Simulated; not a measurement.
CeO2 (fluorite, Fm-3m) at seven volumes, plane-wave PAW LDA, scaled uniformly. One row is withheld.

| V (Å³/atom) | P (GPa) |
|---|---|
| 11.669 | 23.89 |
| 12.054 | 14.61 |
| 12.438 | 6.72 |
| 12.823 | 0.00 |
| 13.208 | ? |
| 13.592 | -10.57 |
| 13.977 | -14.68 |

**Question.** Fit the shown pressures and predict the withheld one.

**Answer.** P = (3/2)B₀(x^(7/2) − x^(5/2))[1 + (3/4)(B′ − 4)(x − 1)] with x = (V₀/V)^(2/3). Least squares on the six rows gives V₀ = 12.823 Å³/atom, B₀ = 206 GPa, B′ = 4.38. At V = 13.208, x = 0.9805 and P = -5.71 GPa. The run itself gave -5.72 GPa.

Symmetry was held in the LDA relaxation; phonons on a q-mesh show no instability. No spin polarisation was allowed. The 4f shell is in the valence. No Hubbard U is applied. Scalar-relativistic: spin–orbit coupling is off unless named, which matters more the heavier the elements.

Potentials: the later of the program's two PAW sets.
